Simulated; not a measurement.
Ca3P2 and its competing phases

Level of theory: DFT PBE, scalar-relativistic, plane waves, PAW. Settings: cutoff 420 eV, Γ-centred meshes spaced at most about 0.3 Å⁻¹ (2π included), Gaussian smearing. No spin polarisation.

Formation energies are uncorrected and refer to the elements' standard structures at the same level. The references include black phosphorus.

All energies are static (0 K, no zero-point motion). The reference form of P is held partly by dispersion forces, which this level lacks.

The competitors are the elements and 3 reference phases of this chemical system (from databases or known types: Ca5P8, CaP, CaP3), relaxed at the same level; other known phases may be missing.

The candidate was reached from: 4-, 6-connected net.

```yaml
crystal:
  lattice:
    - [3.52731, 2.03649, 3.47212]
    - [-3.52731, 2.03649, 3.47212]
    - [0.00000, -4.07299, 3.47212]
  atoms:
    - { symbol: Ca, position: [0.20750, 0.79250, 0.50000] }
    - { symbol: Ca, position: [0.50000, 0.20750, 0.79250] }
    - { symbol: Ca, position: [0.79250, 0.50000, 0.20750] }
    - { symbol: P, position: [0.29973, 0.29973, 0.29973] }
    - { symbol: P, position: [0.70027, 0.70027, 0.70027] }
```

The lowest competing mixture at this composition:

```
phase      space group             source  share of atoms  ΔE_f (eV/atom)
   Ca                -            element          0.2000           0.000
  CaP  P-62m (No. 189)  Materials Project          0.8000          -1.120
```

Problem. What are the hull's energy here, the candidate's formation energy and its margin?

Solution. The hull lies at -0.896 eV/atom, the weighted sum of the last column. The candidate has -0.998 eV/atom, which is 102 meV/atom below it (101 meV/atom from unrounded values). The candidate matches no cell in the subsets of the Crystallography Open Database and the Materials Project at hand. So it is stable against the phases compared, though an unlisted phase or errors of the functional could undo that. Checks: no imaginary mode at Γ (other wave vectors untested).
